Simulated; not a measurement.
An input:

Input:
```yaml
crystal:
  lattice:
    - [-2.9281688047, 2.9281688047, 1.5676517215]
    - [2.9281688047, -2.9281688047, 1.5676517215]
    - [2.9281688047, 2.9281688047, -1.5676517215]
  atoms:
    - { symbol: Sn, position: [0.75, 0.25, 0.5] }
    - { symbol: Sn, position: [0.0, 0.0, 0.0] }
kpoints:
  mp_grid: { grid: [15, 15, 15] }
  band_path:
    path:
      - [[0.0, 0.0, 0.0], [0.0, 0.0, 0.5], [-0.5, 0.5, 0.5], [0.0, 0.0, 0.0], [0.3216550753, 0.3216550753, -0.3216550753]]  # Γ-X-M-Γ-Z
      - [[-0.3216550753, 0.6783449247, 0.3216550753], [-0.5, 0.5, 0.5]]  # Z_0-M
      - [[0.0, 0.0, 0.5], [0.25, 0.25, 0.25], [0.0, 0.5, 0.0], [0.0, 0.0, 0.0]]  # X-P-N-Γ
    npoints: 14
basis: { xc_grid: 2 }
hamiltonian:
  xc: pbesol
  pseudopotentials: { kind: paw }
scf:
  n_extra_bands: 8
  convergence: { dr2_threshold: 0.0000000001 }
  occupations: { method: gaussian, width: 0.1 }
checkpoint: { write: metal.run }
output:
  forces: true
  stress: true
  eigenvalues: true
  cutoff_correction: 700 eV
  dos:
    e_range: [-15.0, 12.0]
    de: 0.05
    nscf_kmesh: { grid: [22, 22, 22] }
    projected: { site_lists: { cell: [Sn] } }
```

Task: How many symmetry operations and irreducible k-points will the run report?

Result: 16 operations, 288 of 3375 k-points.

Task: With a cutoff of 420 eV, how many plane waves at Γ?

Result: 1037.

It took about 60 core-seconds (a rough figure) on shared server cores.

Space group I4_1/amd (β-Sn type). The PBEsol relaxation kept the symmetry of its start. Spin–orbit coupling is left out wherever it is not named.

Potentials: the later of the program's two PAW sets.

The program is a plane-wave DFT code.
